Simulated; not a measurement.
Mg2Si (antifluorite type, space group Fm-3m)

```
CELL_PARAMETERS angstrom
      0.00000     3.16984     3.16984
      3.16984     0.00000     3.16984
      3.16984     3.16984     0.00000
ATOMIC_POSITIONS crystal
  Si 0.00000 0.00000 0.00000
  Mg 0.25000 0.25000 0.25000
  Mg 0.75000 0.75000 0.75000
```

In this cell atom 1 (Si, nearest neighbour Mg at 2.745 Å; its periodic images, 4.5 Å or more away, move with it) is moved by u·(1.000, 0.000, 0.000) + v·(0.000, 0.000, 1.000); the rest is frozen.

Method: r2SCAN (plane waves to 500 eV, PAW, scalar-relativistic). k mesh 7×7×7 (Γ-centred), Fermi-Dirac smearing 0.05 eV. Stress and pressure are positive under compression. Mg2Si was relaxed with its symmetry unable to fall. The PAW data are the program's earlier set.

Problem. Give the computed P (GPa) at all points of the grid u = -0.410, -0.205, 0.000, 0.205, 0.410 by v = -0.410, -0.205, 0.000, 0.205, 0.410.

Solution. P (GPa), with u across and v down:

```
v \ u   -0.410  -0.205  0.000  0.205  0.410
------  ------  ------  -----  -----  -----
-0.410     6.9     4.1    3.2    4.1    6.9
-0.205     4.1     1.7    0.8    1.7    4.1
0.000      3.2     0.8    0.0    0.8    3.2
0.205      4.1     1.7    0.8    1.7    4.1
0.410      6.9     4.1    3.2    4.1    6.9
```

(For displaced atoms, the force is minus the slope of the energy, and its curvature is a force constant, which sets phonon frequencies.)
